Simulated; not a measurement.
AlN:
```
CELL_PARAMETERS angstrom
      0.00000     2.18857     2.18857
      2.18857     0.00000     2.18857
      2.18857     2.18857     0.00000
ATOMIC_POSITIONS crystal
  Al 0.00000 0.00000 0.00000
  N  0.25000 0.25000 0.25000
```

This is the PBEsol-relaxed structure.

Question: All from PBEsol in a plane-wave PAW code, unless another level is named. Predict the formation energy from the elements (no fitted shifts).

Answer: -1.44 eV/atom.

Question: Predict the hole effective mass, band 3 of 3 at the edge.

Answer: 0.31 along [100], 0.25 along [110], 0.24 along [111] (mₑ).

Question: Give the hole effective mass, band 1 of 3 at the edge.

Answer: 1.4 along [100], 4.3 along [111] (mₑ).

Question: Predict the conduction-band minimum.

Answer: at X (3 equivalent valleys).

Question: And the valence-band maximum?

Answer: at Γ.

Question: What about the weight of the conduction-edge state by species (Voronoi cells)?

Answer: Al 67 %, N 33 %.

Space group F-43m (zinc blende). The cell was relaxed with PBEsol under the symmetry of its start. The references are the lowest solids computed at this level, not always the standard phases (solids in place of the gases).

Potentials: the earlier of the program's two PAW sets. The files were generated under PBE; for other functionals the program regenerates the frozen cores, and for LDA and PBEsol the local potential too.

Edges and masses are those of Kohn–Sham bands, whose gap is no quasiparticle gap.
